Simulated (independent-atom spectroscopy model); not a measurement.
**Rb₂SbBr₆: X-ray fluorescence**

Material: Rb₂SbBr₆, density 4.119 g/cm³ (from a DFT-relaxed cell). Simulated primary fluorescence of a thick homogeneous sample (Sherman equation, xraylib cascade cross sections); no secondary enhancement or detector response. Only a fixed set of main lines is modelled (Kα, Kβ; from Sc Lℓ, Lη, Lα, Lβ1-4,6,15, Lγ1-3; from Gd Mα and Mβ, which are rough), and Siegbahn partners within 80 eV are merged at their weighted mean. Lines under 1 keV or 0.3 % are left out.

Input settings:

```yaml
task: "xrf"
elements: ["Rb", "Sb", "Br"]
counts: [2, 1, 6]
density: 4.119   # g/cm^3
photon_energy: 30.0   # keV
incidence_angle: 45   # deg
take_off_angle: 45   # deg
```

Conditions: 30 keV photons, incidence 45°, take-off 45° from the surface.

| energy (keV) | assignment | relative intensity | depth (μm) |
| --- | --- | --- | --- |
| 11.908 | Br Kα1,2 | 100.0 | 30 |
| 13.290 | Br Kβ1,3 | 18.7 | 36 |
| 13.375 | Rb Kα1,2 | 53.8 | 37 |
| 13.469 | Br Kβ2 | 1.4 | 37 |
| 14.958 | Rb Kβ1,3 | 4.0 | 17 |
| 15.185 | Rb Kβ2 | 0.47 | 18 |

The depth is the 1/e sampling depth of each line in this geometry.

Problem. How do the shares of the listed intensity compare with the atomic fractions?

Solution. Br: 67.4 % of the intensity, 66.7 % of the atoms; Rb: 32.6 % of the intensity, 22.2 % of the atoms. Excitation, fluorescence yield and absorption in the matrix differ from line to line. No peak is listed for Sb (not excited, outside the range or under the cut).
